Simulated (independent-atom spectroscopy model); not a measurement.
Simulated: specular X-ray reflectivity by Parratt recursion with Névot-Croce roughness and Henke factors; no beam divergence or background; θ is the grazing angle of incidence, not 2θ. Photon energy 8047.8 eV (λ = 1.5406 Å).

Question: A film of LiNbO₃ lies on GaAs (density 5.32 g/cm³, roughness 0.23 nm). What thickness, density and surface roughness give this curve?

(θ (°), log₁₀ R): (0.080, -0.01), (0.110, -0.01), (0.140, -0.02), (0.170, -0.02), (0.200, -0.03), (0.230, -0.04), (0.260, -0.07), (0.290, -0.23), (0.320, -0.60), (0.350, -1.19), (0.380, -1.53), (0.410, -1.44), (0.440, -1.66), (0.470, -2.06), (0.500, -2.13), (0.530, -2.06), (0.560, -2.18), (0.590, -2.48), (0.620, -2.67), (0.650, -2.57), (0.680, -2.56), (0.710, -2.74), (0.740, -3.03), (0.770, -3.08), (0.800, -2.96), (0.830, -2.98), (0.860, -3.18), (0.890, -3.44), (0.920, -3.43), (0.950, -3.31), (0.980, -3.34), (1.010, -3.55), (1.040, -3.80), (1.070, -3.75), (1.100, -3.62), (1.130, -3.65), (1.160, -3.86), (1.190, -4.11), (1.220, -4.06), (1.250, -3.91), (1.280, -3.93), (1.310, -4.14), (1.340, -4.41), (1.370, -4.35), (1.400, -4.19), (1.430, -4.20), (1.460, -4.40), (1.490, -4.69), (1.520, -4.64), (1.550, -4.46)

Answer: The curve was made with thickness 28.5 nm, density 4.23 g/cm³ and roughness 0.47 nm. In a fit the fringe spacing fixes the thickness, the fringe contrast the density (the film is lighter than the substrate, whose critical angle can dominate), and the decay at high angle the roughness. Three successive clear minima on this grid, from 1.19° to 1.49°, give λ/(2Δsin θ) ≈ 29 nm without a refraction correction.
